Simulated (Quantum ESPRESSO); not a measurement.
**BiBrO (P4/nmm) under strain**

```
BiBrO
1.0
    3.92783     0.00000     0.00000
    0.00000     3.92783     0.00000
    0.00000     0.00000     8.39432
Bi Br O
2 2 2
Direct
  0.00000   0.50000   0.85144
  0.50000   0.00000   0.14856
  0.50000   0.00000   0.66529
  0.00000   0.50000   0.33471
  0.00000   0.00000   0.00000
  0.50000   0.50000   0.00000
```
The geometry is a computed Materials Project entry, not a measured one. It is BiBrO in P4/nmm; whether this form has been observed was not checked. Stability against distortions was not tested. Forces on the atoms reach 0.27 eV/Å at this level. The layers lie 2.8 Å apart; this gap hangs on dispersion, and neither it nor the stacking was checked against the measured crystal.

Isotropic strain: all lattice vectors are scaled together, so the volume changes by about three times as much; fractional positions kept.

Method: field gradients by a PBE PAW density (pw.x of a modified build of Quantum ESPRESSO, JTH datasets) with the all-electron reconstruction of Petrilli and co-workers, 22.5 Ha, k-mesh 6×6×3 through Γ. Values are those of the named site's first atom. Cores are frozen. Against all-electron runs on small test molecules, this scheme's |Vzz| missed by −5 % on Br, −2 to +6 % on O. Bi had no test against all-electron runs. Spin–orbit coupling is left out, a limit on Bi.

```csv
lattice scale factor,Vzz Bi (a.u.),Vzz Br (a.u.)
0.98,-1.021,-0.546
1,-0.914,-0.596
1.02,-0.814,-0.636
```
